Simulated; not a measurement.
An input:

Input:
```yaml
crystal:
  lattice:
    - [3.5669988675, 0.0, 0.0]
    - [-1.7834994338, 3.0891116346, 0.0]
    - [0.0, 0.0, 3.378]
  atoms:
    - { symbol: C, position: [0.234, 0.468, 0.25] }
    - { symbol: C, position: [0.532, 0.766, 0.5833333333] }
    - { symbol: C, position: [0.234, 0.766, 0.9166666667] }
    - { symbol: C, position: [0.766, 0.532, 0.75] }
    - { symbol: C, position: [0.468, 0.234, 0.0833333333] }
    - { symbol: C, position: [0.766, 0.234, 0.4166666667] }
kpoints:
  mp_grid: { grid: [8, 8, 7] }
hamiltonian:
  xc: r2scan
  pseudopotentials: { kind: paw }
scf:
  occupations: { method: gaussian, width: 0.05 }
relax:
  f_tol: 0.02
  max_steps: 150
  cell: {}
output: { eigenvalues: true }
```

**Question.** How many symmetry operations and irreducible k-points will the run report?

**Answer.** 12 operations, 40 of 448 k-points.

**Question.** With a cutoff of 500 eV, how many plane waves at Γ?

**Answer.** 937.

It took about 21 core-seconds (a rough figure) on shared server cores.

Space group P6_122. The start of the workflow was typed in or built on a structure type; neither database checked (COD, Materials Project) lists it. It is not the phase usual at ambient conditions (space group No. 194, 227). The r²SCAN relaxation kept the symmetry of its start; its stability against distortions is not shown here.

Potentials: the later of the program's two PAW sets.

The program is a plane-wave DFT code.
